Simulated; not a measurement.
The relaxed structure here is a generated cell of W: the first start was made by placing the elements on the sites of a structure type, and the end was not matched to a known phase here, so it may be hypothetical. Known forms of W include space group No. 229.

The end point of a relaxation of W. Method: PBEsol (plane waves to 420 eV, PAW, scalar-relativistic).

```cif
data_W3
_chemical_formula_sum 'W3'
_space_group_name_H-M_alt 'P 1'
_space_group_IT_number 1
_cell_length_a 5.24860
_cell_length_b 5.24860
_cell_length_c 2.56998
_cell_angle_alpha 90.000
_cell_angle_beta 90.000
_cell_angle_gamma 120.000
loop_
_space_group_symop_operation_xyz
  'x, y, z'
loop_
_atom_site_label
_atom_site_type_symbol
_atom_site_fract_x
_atom_site_fract_y
_atom_site_fract_z
_atom_site_occupancy
W1 W 0.50000 0.00000 0.50000 1
W2 W 0.50000 0.50000 0.50000 1
W3 W 0.00000 0.50000 0.50000 1
```

Find the space group and the Wyckoff positions (tolerance 0.01 Å).

Space group P6/mmm (No. 191); a = b = 5.249 Å, c = 2.570 Å, α = β = 90.00°, γ = 120.00°

```
atom  site  symmetry       x       y       z
----  ----  --------  ------  ------  ------
W       3g       mmm  0.5000  0.5000  0.5000
```

Give the shortest distances between elements (the closest pairs, up to four, under 3.6 Å).

W–W 2.57 Å.

The volume per atom is 20.44 Å³ and the band gap is no gap (metallic). The density of states at the Fermi level is about 0.96 states/eV/atom (0.05 eV Fermi–Dirac broadening, 10×10×18 k-mesh).

No spin polarisation in the result.

The run could not lower the symmetry of its start; a shaken copy of this end point relaxes with PBEsol to Im-3m (No. 229), 1.85 eV/atom lower.
